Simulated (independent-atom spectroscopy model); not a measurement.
Data sheet for ErTiGe from an independent-atom model

Density 7.937 g/cm³ (from a cell in the Crystallography Open Database); formula mass 288 g/mol; mass fractions Er 58.1 %, Ti 16.6 %, Ge 25.2 %.

**Photon attenuation.** Calculated by the mixture rule from the Elam, Ravel and Sieber tables (narrow beam).

```
hν (keV)  μ/ρ (cm²/g)  half-value layer (mm)  photo (%)  coherent (%)  incoherent (%)
   8.048        126.4                0.00691       97.2           2.8             0.0
    8.68        205.9                0.00424       98.4           1.6             0.0
      10        209.8                0.00416       98.6           1.4             0.0
      15        93.36                0.00935       98.0           2.0             0.1
      20        43.54                 0.0201       96.8           3.0             0.2
      40        6.767                  0.129       91.2           7.2             1.6
    43.5        5.406                  0.162       90.0           7.9             2.1
      80        4.074                  0.214       93.2           3.9             2.8
      92        2.840                  0.308       91.5           4.5             4.0
     150       0.8374                   1.04       81.0           6.3            12.6
```

**X-ray optical constants.** With n = 1 − δ + iβ, δ and β are computed by summing Henke factors over the formula unit; they are rough near edges. The attenuation length counts photoabsorption alone, and no critical angle is given where β exceeds 0.3 δ.

| hν (eV) | δ | β | attenuation length (μm) | critical angle (°) |
| --- | --- | --- | --- | --- |
| 52.6 | 1.059e-01 | 1.117e-01 | 0.0168 | – |
| 190 | 1.253e-02 | 1.249e-02 | 0.0416 | – |
| 249 | 9.121e-03 | 6.946e-03 | 0.0570 | – |
| 2293.2 | 2.407e-04 | 7.825e-05 | 0.550 | – |
| 5414.7 | 4.512e-05 | 5.080e-06 | 3.59 | 0.544 |
| 6930.3 | 2.744e-05 | 2.098e-06 | 6.79 | 0.424 |
| 12398.4 | 8.915e-06 | 9.709e-07 | 8.20 | 0.242 |
| 22162.9 | 2.853e-06 | 1.141e-07 | 39.0 | 0.137 |
| 23000 | 2.648e-06 | 9.927e-08 | 43.2 | 0.132 |

The total electron density is 2.03 per Å³.

**Photoelectron survey.** Simulated without chemical shifts from Dirac-Slater cross sections, dipole angular factors and TPP-2M paths; analyser transmission is flat. The TPP-2M gap parameter is set to 0, which shortens the paths if the solid is an insulator. At this photon energy non-dipole terms are ignored and TPP-2M is extrapolated. Listed are full shells bound by more than 14 eV, with kinetic energy above 150 eV and area above 1 % of the strongest (a doublet is listed only if both partners pass the cuts on binding and kinetic energy, and then whole if its stronger partner passes 1 %); Auger lines and the 2s levels of N, O and F are left out, and shallow levels are bands in real solids.

Conditions: photon energy 5414.7 eV, 60° between source and analyser.

| binding energy (eV) | assignment | relative intensity |
| --- | --- | --- |
| 24.7 | Er 5p3/2 | 3.8 |
| 31.4 | Er 5p1/2 | 2.2 |
| 32.6 | Ti 3p | 1.3 |
| 50.6 | Er 5s | 2.5 |
| 58.7 | Ti 3s | 2.2 |
| 120.8 | Ge 3p3/2 | 6.0 |
| 124.9 | Ge 3p1/2 | 3.2 |
| 167.6 | Er 4d | 35.1 |
| 180.1 | Ge 3s | 7.4 |
| 320.2 | Er 4p3/2 | 28.9 |
| 366.2 | Er 4p1/2 | 15.9 |
| 449.8 | Er 4s | 14.2 |
| 453.8 | Ti 2p3/2 | 6.5 |
| 460.2 | Ti 2p1/2 | 3.4 |
| 560.9 | Ti 2s | 15.1 |
| 1217.0 | Ge 2p3/2 | 39.1 |
| 1248.1 | Ge 2p1/2 | 21.0 |
| 1409.0 | Er 3d5/2 | 92.4 |
| 1414.6 | Ge 2s | 38.8 |
| 1453.0 | Er 3d3/2 | 67.4 |
| 1812.0 | Er 3p3/2 | 100.0 |
| 2006.0 | Er 3p1/2 | 51.2 |
| 2206.0 | Er 3s | 37.9 |
| 4966.0 | Ti 1s | 36.5 |

**Electron mean free paths.** Computed with TPP-2M (inelastic) and free-atom Dirac partial waves (elastic, transport); the effective attenuation length for overlayers is L = λ(1 − 0.738 ω) with albedo ω = λ/(λ + λ_tr). The TPP-2M gap parameter is set to 0, which shortens the paths if the solid is an insulator. Both formulas are extrapolated above 2 keV.

TPP-2M valence count per formula unit: 17; free-electron plasmon energy 19.7 eV.

```csv
energy (eV),inelastic λ (nm),elastic (nm),transport (nm),albedo,attenuation length (nm)
200,0.653,0.380,1.39,0.319,0.499
213,0.675,0.393,1.44,0.319,0.516
300,0.821,0.467,1.70,0.325,0.624
700,1.45,0.727,3.26,0.308,1.12
992,1.87,0.877,4.67,0.286,1.48
1200,2.16,0.976,5.83,0.271,1.73
2000,3.21,1.31,10.8,0.229,2.67
3000,4.44,1.66,18.5,0.194,3.81
```
